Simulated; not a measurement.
NbO in space group Pm-3m (No. 221; Nb on 3c, O on 3d) under volume change, r²SCAN in a plane-wave PAW code, scaled uniformly.

| V (Å³/atom) | E − E(relaxed) (meV/atom) | P (GPa) |
|---|---|---|
| 11.375 | 96.8 | 29.97 |
| 11.750 | 40.7 | 18.32 |
| 12.125 | 9.6 | 8.46 |
| 12.500 | 0.0 | 0.00 |
| 12.875 | 8.6 | -7.17 |
| 13.250 | 32.7 | -13.25 |
| 13.625 | 70.0 | -18.46 |

**Question.** What does a third-order Birch–Murnaghan fit give for V₀, B₀ and B′?

**Answer.** V₀ = 12.50 Å³/atom, B₀ = 259 GPa, B′ = 4.4.

The workflow started from an entry of the Crystallography Open Database (COD), which files this formula under 3 space groups. Whether it is the stable phase at ambient conditions was not checked. The r²SCAN relaxation kept the symmetry of its start; whether a distortion lowers the energy is not shown. The run is not spin-polarised.

Potentials: the later of the program's two PAW sets.
